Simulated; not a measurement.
An input:

Input:
```yaml
crystal:
  lattice:
    - [4.6213, 0.0, 0.0]
    - [0.0, 4.6213, 0.0]
    - [0.0, 0.0, 3.0159]
  atoms:
    - { symbol: Mg, position: [0.0, 0.0, 0.0] }
    - { symbol: Mg, position: [0.5, 0.5, 0.5] }
    - { symbol: F, position: [0.3028, 0.3028, 0.0] }
    - { symbol: F, position: [0.1972, 0.8028, 0.5] }
    - { symbol: F, position: [0.6972, 0.6972, 0.0] }
    - { symbol: F, position: [0.8028, 0.1972, 0.5] }
kpoints:
  mp_grid: { grid: [5, 5, 8] }
basis: { xc_grid: 2 }
hamiltonian:
  xc: pbe
  pseudopotentials: { kind: paw }
scf:
  occupations: { method: gaussian, width: 0.05 }
relax:
  f_tol: 0.02
  max_steps: 150
  cell: {}
output: { eigenvalues: true }
```

### Question
How many symmetry operations and irreducible k-points will the run report?

### Answer
16 operations, 30 of 200 k-points.

### Question
With a cutoff of 420 eV, how many plane waves at Γ?

### Answer
1243.

It took very roughly 40 core-seconds on shared server cores.

Space group P4_2/mnm (rutile). The cell was relaxed with PBE under the symmetry of its start.

Potentials: the later of the program's two PAW sets.

The program is a plane-wave DFT code.
